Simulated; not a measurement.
**Question.** Name crystals whose computed values (PBEsol in a plane-wave PAW code) fall in these windows: electron conductivity mass (mₑ) 0.17 to 0.23; HSE06 gap (eV) 2.0 to 2.8; gap (eV) 1.2 to 1.5.

**Answer.** 

```json
[
 {"crystal": "BeSnN2, R-3m (Sn on 3b, Be on 3a, N on 6c)", "electron conductivity mass (mₑ)": "0.20", "HSE06 gap (eV)": "2.40", "gap (eV)": "1.32"}
]
```
Others may fit too.

Typed or built starts, not in the databases checked: BeSnN2, R-3m (Sn on 3b, Be on 3a, N on 6c). The cell was relaxed under the symmetry of its start. Spin–orbit coupling is left out wherever it is not named.

Potentials: the earlier of the program's two PAW sets. The files were generated under PBE; for other functionals the program regenerates the frozen cores, and for LDA and PBEsol the local potential too.
